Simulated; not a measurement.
MnF₂:
```yaml
crystal:
  lattice:
    - [4.94064, 0.00000, 0.00000]
    - [0.00000, 5.80030, 0.00000]
    - [0.00000, 0.00000, 5.34128]
  atoms:
    - { symbol: Mn, position: [0.50000, 0.17041, 0.75000] }
    - { symbol: Mn, position: [0.50000, 0.82959, 0.25000] }
    - { symbol: Mn, position: [0.00000, 0.32959, 0.25000] }
    - { symbol: Mn, position: [0.00000, 0.67041, 0.75000] }
    - { symbol: F, position: [0.72844, 0.10705, 0.07955] }
    - { symbol: F, position: [0.27156, 0.89295, 0.92045] }
    - { symbol: F, position: [0.77156, 0.39295, 0.57955] }
    - { symbol: F, position: [0.22844, 0.60705, 0.42045] }
    - { symbol: F, position: [0.22844, 0.39295, 0.92045] }
    - { symbol: F, position: [0.77156, 0.60705, 0.07955] }
    - { symbol: F, position: [0.27156, 0.10705, 0.42045] }
    - { symbol: F, position: [0.72844, 0.89295, 0.57955] }
```

Relaxed with r²SCAN. The run started spin-polarised and ended antiferromagnetic, with the two Mn at x = 0.5 opposite to the two at x = 0. Independent-particle spectrum on a 5×4×5 k-mesh: no excitons, no local fields, no scissors shift; 0.1 eV broadening; ε₁ of the summed bands alone.

**Question.** Tabulate the dielectric function from r²SCAN in a plane-wave PAW code.

**Answer.** 

```
E (eV)  ε₁ xx  ε₂ xx  ε₁ yy  ε₂ yy  ε₁ zz  ε₂ zz
------  -----  -----  -----  -----  -----  -----
0.0      2.27   0.00   2.24   0.00   2.28   0.00
0.3      2.27   0.00   2.24   0.00   2.28   0.00
0.6      2.27   0.00   2.25   0.00   2.28   0.00
0.9      2.28   0.00   2.25   0.00   2.29   0.00
1.2      2.29   0.00   2.26   0.00   2.30   0.00
1.5      2.31   0.00   2.28   0.00   2.32   0.00
1.8      2.33   0.00   2.29   0.00   2.33   0.00
2.1      2.35   0.00   2.32   0.00   2.36   0.00
2.4      2.39   0.00   2.35   0.00   2.39   0.00
2.7      2.43   0.00   2.38   0.00   2.43   0.00
3.0      2.49   0.00   2.43   0.00   2.48   0.00
3.3      2.58   0.02   2.50   0.01   2.56   0.01
3.6      2.69   0.04   2.60   0.04   2.66   0.04
3.9      2.87   0.07   2.71   0.07   2.80   0.09
4.2      3.48   0.32   3.10   0.21   3.27   0.45
4.5      2.55   1.69   2.73   1.20   2.77   0.90
4.8      1.94   0.56   2.13   0.50   2.22   0.70
5.1      2.41   0.45   2.41   0.33   2.42   0.35
5.4      2.77   0.50   2.78   0.53   2.66   0.60
5.7      2.24   1.52   2.32   1.11   2.13   0.91
6.0      1.59   0.63   1.90   0.59   2.06   0.41
6.3      2.10   0.25   2.27   0.26   2.40   0.31
6.6      2.37   0.34   2.49   0.35   2.51   0.41
6.9      2.24   0.57   2.36   0.51   2.46   0.45
7.2      2.47   0.29   2.64   0.22   2.67   0.29
7.5      2.67   0.44   2.86   0.47   2.92   0.39
7.8      2.79   0.54   2.95   0.61   3.07   0.61
8.1      3.02   0.65   3.10   0.72   3.24   0.76
8.4      3.48   1.26   3.51   1.05   3.61   1.28
8.7      2.62   1.61   3.27   2.02   3.22   1.72
9.0      2.65   1.62   2.70   2.09   3.26   2.21
9.3      2.48   1.69   2.33   1.96   2.31   2.16
9.6      2.54   1.81   2.07   2.10   2.47   2.33
9.9      2.35   2.06   2.23   1.72   1.86   2.28
10.2     1.95   2.61   2.01   2.43   1.66   2.36
10.5     1.33   2.52   1.70   2.50   1.40   2.70
10.8     0.75   1.98   0.80   2.26   0.91   1.96
11.1     0.80   1.43   0.76   1.70   0.69   1.98
11.4     1.03   1.30   0.85   1.28   0.64   1.38
11.7     1.12   1.31   1.01   1.24   0.91   1.12
12.0     1.08   1.13   1.10   1.07   1.01   1.06
```

With all bands, ε∞ without local fields is 2.52 (xx), 2.49 (yy), 2.52 (zz).

Space group Pbcn. The first step of the workflow began from a Materials Project structure, measured or hypothetical; the Crystallography Open Database copy checked does not list it. COD files the formula under space group No. 136, so this cell is another polymorph or a model. Its standing as an ambient phase is unchecked. The cell was relaxed with r²SCAN under the symmetry of its start, as lowered by the spin order; its stability against distortions is not shown here. Magnetic state: antiferromagnetic, chosen from 4 collinear starts compared on coarse meshes (ties went to the first, and starts can fall back to one state), not a proven ground state. Other orbital occupations within this spin state were not tried. No Hubbard U is applied.

Potentials: the later of the program's two PAW sets.
